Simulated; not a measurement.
TaS2 in space group P6_3/mmc (No. 194; Ta on 2a, S on 4f, Ta on 2b, S on 4f) under volume change, LDA (plane waves, PAW), shape and atoms relaxed at each volume.

```csv
V (Å³/atom),E − E(relaxed) (meV/atom),P (GPa)
16.133,[?],[?]
16.665,12.7,4.20
17.196,2.8,1.81
17.728,0.0,-0.01
18.260,2.2,-1.23
18.792,[?],[?]
19.324,15.0,-2.38
```

Q: Fill in the missing entries.

A: 
- 16.133, E − E(relaxed) (meV/atom): 31.5
- 16.133, P (GPa): 7.30
- 18.792, E − E(relaxed) (meV/atom): 7.6
- 18.792, P (GPa): -2.00

Q: What does a third-order Birch–Murnaghan fit give for V₀, B₀ and B′?

A: V₀ = 17.74 Å³/atom, B₀ = 47.6 GPa, B′ = 11.0.

The start of the workflow was typed in or built on a structure type; the Crystallography Open Database files this formula in space group No. 194, but the cells were not matched. Whether it is the stable phase at ambient conditions was not checked. The LDA relaxation kept the symmetry of its start; whether a distortion lowers the energy is not shown. No spin polarisation was allowed. A crystal of weakly bound layers computed without a dispersion correction: the cell and the soft elastic constants depend strongly on that. Scalar-relativistic: spin–orbit coupling is off unless named, which matters more the heavier the elements.

Potentials: the earlier of the program's two PAW sets. The files were generated under PBE; for other functionals the program regenerates the frozen cores, and for LDA and PBEsol the local potential too.
